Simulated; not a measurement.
## Run, YPd₃

input.yaml

```yaml
crystal:
  lattice:
    - [4.05558015, 0.0, 0.0]
    - [0.0, 4.05558015, 0.0]
    - [0.0, 0.0, 4.05558015]
  atoms:
    - { symbol: "Y", position: [0.0, 0.0, 0.0] }
    - { symbol: Pd, position: [0.0, 0.5, 0.5] }
    - { symbol: Pd, position: [0.5, 0.0, 0.5] }
    - { symbol: Pd, position: [0.5, 0.5, 0.0] }
  symmetry: { tolerance: 0.0003 }
kpoints:
  mp_grid: { grid: [8, 8, 8], shift: [0, 0, 0] }
  band_path:
    path:
      - [0.0, 0.0, 0.0]
      - [0.0, 0.5, 0.0]
      - [0.5, 0.5, 0.0]
      - [0.0, 0.0, 0.0]
      - [0.5, 0.5, 0.5]
      - [0.0, 0.5, 0.0]
      - [0.5, 0.5, 0.5]
      - [0.5, 0.5, 0.0]
    npoints: 8
magnetization:
  spin_polarized: false
scf:
  occupations: { method: gaussian, width: 0.0358 }
  lower_state_search: "off"
  max_iter: 200
hamiltonian:
  pseudopotentials: { kind: paw }
  xc: r2scan
basis:
  ecutwfc: 500
  fft_grid_basis: typed
output:
  forces: true
  stress: true
  eigenvalues: true
  bader: true
  populations: true
  elf: true
  write_potential: true
  volumetric_format: npy
  dos:
    e_range: [-12, 8]
    de: 0.05
    projected: { site_lists: { Pd: [Pd], "Y": ["Y"] } }
checkpoint:
  read: saved_state
```

The run starts from an earlier solution of this cell. 

Excerpt of what it printed:

```
Pseudopotentials: kind: paw
Pseudopotential: Y, paw, valence charge 11, recommended cutoff 500 eV (meta_gga), Y.paw
Pseudopotential: Pd, paw, valence charge 18, recommended cutoff 500 eV (meta_gga), Pd.paw
Functional definition: r2SCAN
  exchange = r2scan_x(k0 = k0, k1 = k1, a1 = a1)
  correlation = r2scan_c
Crystal: 4 atoms, lattice volume = 66.705 Å³
Basis set: ecut = 500 eV, 1743 PW (Γ), exchange–correlation on 120×120×120 points (64 copies of the dense FFT grid, shifted against one another)
Bands: 39, of which v1, the nominal top of the filled ones, is band 33 counted from 1 (32 counted from 0)
Symmetry: 48 space group operations
Space group: Pm-3m (ITA 221), of the structure as read, at distance tolerance 1.2e-3 Å
k-points: 35 of 512
Initial density: read from a saved state, or passed on in memory by an earlier SCF of this step, an earlier step, the calling program or the single point that the run made first
Functional: x = r2scan, c = r2scan; τ floored in thin density (d = 2e-4 eV/Å³)
Free energy (F): -24820.5128 eV
Harris-Foulkes:  -24820.5128 eV  (|F-HF|=1.50e-7)
Internal energy: -24820.5118 eV  (E = F + TS)
E sigma→0 (E₀):  -24820.5123 eV
Entropy (-TS):   -0.0011 eV (-0.267 meV/atom)
Fermi energy:    17.6726 eV
--- Stress (GPa, compression-positive) ---
        4.1157       0.0000       0.0000
        0.0000       4.1157       0.0000
        0.0000       0.0000       4.1157
  P = ⅓ Tr σ = 4.1157 GPa (41.157 kbar)
--- Löwdin populations: 4 sites ---
  site symbol       q [e]
     0      Y     11.8744
     1     Pd     17.4176
     2     Pd     17.4176
     3     Pd     17.4176
  spilling = 0.0134 (of n_electrons = 65.0000)
```

Origin: a known structure type with other elements, at an estimated volume, so it need not be a known compound.

The run behind this (4 atoms in its input) took 27 s of wall time on one thread (processor not recorded). The program was a development build.
